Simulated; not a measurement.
# How far is this Ho₂C₃ from the hull?

Level of theory: DFT PBE, scalar-relativistic, plane waves, PAW, and for the lanthanide a 4f-in-core norm-conserving potential. All cells share a 690 eV cutoff and Γ-centred k meshes spaced at most about 0.3 Å⁻¹ (about 0.25 or finer for metals, 2π included). No spin polarisation.

Energies over the elements count from the elements' standard structures at the same level, with no fitted energy shifts.

These are static total energies at zero pressure. The reference form of C is held partly by dispersion forces, which this level lacks.

The competitors are the elements and 5 reference phases of this chemical system (from databases or known types: Ho2C, Ho3C4, Ho4C5, Ho4C7, HoC2), relaxed at the same level; other known phases may be missing.

The candidate was reached from: random cell.

```cif
data_structure
_symmetry_space_group_name_H-M 'P-6m2'
_symmetry_Int_Tables_number 187
_cell_length_a 5.4446
_cell_length_b 5.4446
_cell_length_c 3.3337
_cell_angle_alpha 90.000
_cell_angle_beta 90.000
_cell_angle_gamma 120.000
_cell_volume 85.58
loop_
_atom_site_label
_atom_site_type_symbol
_atom_site_symmetry_multiplicity
_atom_site_Wyckoff_symbol
_atom_site_fract_x
_atom_site_fract_y
_atom_site_fract_z
_atom_site_occupancy
Ho1 Ho 1 a 0.00000 0.00000 0.00000 1
Ho2 Ho 1 e 0.66667 0.33333 0.00000 1
C1 C 3 j 0.24470 0.75530 0.00000 1
```

Question: Into what would it decompose?

Answer: Its formation energy is 0.726 eV/atom. The lowest competing mixture at this composition is this:

```csv
phase,space group,source,share of atoms,ΔE_f (eV/atom)
Ho3C4,P4/mnc (No. 128),Materials Project,0.5600,-0.341
Ho4C7,P2_1/c (No. 14),Materials Project,0.4400,-0.297
```

The mixture lies at -0.322 eV/atom, and the candidate lies 1.05 eV/atom above it. The candidate matches no cell in the subsets of the Crystallography Open Database and the Materials Project at hand. The margin is far too high for a likely synthesis. It holds C–C units of three or more atoms (shortest 1.45 Å).

The lanthanide is trivalent by construction, without f bands, f moments or other valences. The reference runs of the other elements, and any phases without the lanthanide, used 420 eV, which shifts energies against them by under 10 meV/atom. The lanthanide's reference is the lowest of its hcp, dhcp and fcc cells.
